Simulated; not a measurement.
MoSi2-type RaOs2

Computed with an electronic-structure code (plane waves, PAW, 600 eV cutoff): PBE, scalar-relativistic, no spin polarisation, 14×14×14 k-mesh, Gaussian smearing of 0.05 eV. The datasets are the program's generated set soft_2.

```cif
data_structure
_symmetry_space_group_name_H-M 'I4/mmm'
_symmetry_Int_Tables_number 139
_cell_length_a 3.5706
_cell_length_b 3.5706
_cell_length_c 12.1294
_cell_angle_alpha 90.000
_cell_angle_beta 90.000
_cell_angle_gamma 90.000
_cell_volume 154.64
loop_
_atom_site_label
_atom_site_type_symbol
_atom_site_symmetry_multiplicity
_atom_site_Wyckoff_symbol
_atom_site_fract_x
_atom_site_fract_y
_atom_site_fract_z
_atom_site_occupancy
Ra1 Ra 2 a 0.00000 0.00000 0.00000 1
Os1 Os 4 e 0.00000 0.00000 0.26437 1
```

The structure was built from a prototype; whether the compound forms in it isn't claimed.

The pressure at this geometry is -2.4 GPa.

Question: Which orbitals carry the states at the Fermi level, and how many states are there?

Answer: Within 0.1 eV of it: Os 5d 89 % (shares among the projected shells; no valence p shell of Os is among them). The density of states at the Fermi level is about 3 states/eV per cell, averaged over 0.3 eV.

Density of states (tetrahedra, averaged over 0.4 eV; states/eV per cell of 3 atoms; energy in eV from the Fermi level; projections on Löwdin-orthogonalised atomic orbitals, summed over sites):

```tsv
E	total	Os 5d	Os 6s	Ra 7s	Ra 6p	Os 5p
-5.65	1.14	0.71	0.38	0.02	0.01	0.01
-5.25	1.63	1.15	0.43	0.02	0.01	0.01
-4.85	2.78	2.17	0.54	0.02	0.01	0.01
-4.45	2.54	2.11	0.38	0.01	0.01	0.01
-4.05	2.37	2.06	0.23	0.00	0.01	0.01
-3.65	2.05	1.87	0.09	0.02	0.01	0.01
-3.25	4.64	3.85	0.29	0.31	0.03	0.01
-2.85	3.06	2.57	0.20	0.14	0.03	0.01
-2.45	3.96	3.29	0.27	0.17	0.04	0.01
-2.05	3.58	2.89	0.35	0.05	0.05	0.01
-1.65	3.97	3.14	0.37	0.05	0.07	0.01
-1.25	4.55	3.39	0.51	0.19	0.08	0.01
-0.85	2.54	1.97	0.21	0.13	0.03	0.01
-0.45	2.63	2.16	0.16	0.06	0.01	0.01
-0.05	2.96	2.33	0.18	0.09	0.01	0.01
0.35	3.36	2.55	0.23	0.13	0.01	0.01
0.75	4.27	3.18	0.24	0.23	0.01	0.01
1.15	2.86	1.54	0.17	0.28	0.01	0.00
1.55	3.58	1.62	0.18	0.39	0.02	0.00
1.95	2.59	0.94	0.17	0.18	0.01	0.00
2.35	2.34	0.83	0.15	0.12	0.01	0.00
2.75	2.33	0.43	0.12	0.17	0.01	0.00
3.15	2.79	0.34	0.11	0.14	0.01	0.00
3.55	2.04	0.22	0.08	0.08	0.01	0.00
3.95	1.08	0.12	0.04	0.08	0.00	0.00
4.35	1.28	0.10	0.04	0.09	0.00	0.00
4.75	1.91	0.09	0.07	0.11	0.01	0.00
5.15	2.91	0.16	0.14	0.13	0.01	0.00
```

Scalar-relativistic only: spin–orbit splittings of the heavy atoms' levels are missing.

The PBE single point behind this (3 atoms in its input) needed 3.1 min (wall time) on 2 threads (processor not recorded). The program was a development build.
